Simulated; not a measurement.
TaAl (L1₀ or tetragonal B2), relaxed with PBE (plane waves, PAW): a = 2.835 Å, b = 2.835 Å, c = 4.185 Å, α = 90.00°, β = 90.00°, γ = 90.00°.

| Property | Value |
|---|---|
| ΔH_f (eV/atom) | -0.22 |
| B₀ by P(V) fit (GPa) | 156 |

Task: The same phase is relaxed and computed with PBEsol in the same code. What are the cell and these values now?

Result: a = b = 2.807 Å, c = 4.155 Å, α = β = γ = 90.00°.

- ΔH_f (eV/atom): -0.22
- B₀ by P(V) fit (GPa): 165

Typed or built starts, not in the databases checked: TaAl, L1₀ or tetragonal B2. All cells were relaxed under the symmetry of their starts (and spin orders); stability against distortions was not tested throughout. Named crystals with no word on spin ran without spin polarisation. Scalar-relativistic: spin–orbit coupling is off unless named, which matters more the heavier the elements.

Potentials: the earlier of the program's two PAW sets. The files were generated under PBE; for other functionals the program regenerates the frozen cores, and for LDA and PBEsol the local potential too.

The program is a plane-wave DFT code.

Formation energies count from the lowest solids of the elements computed at the same level, not from gases.
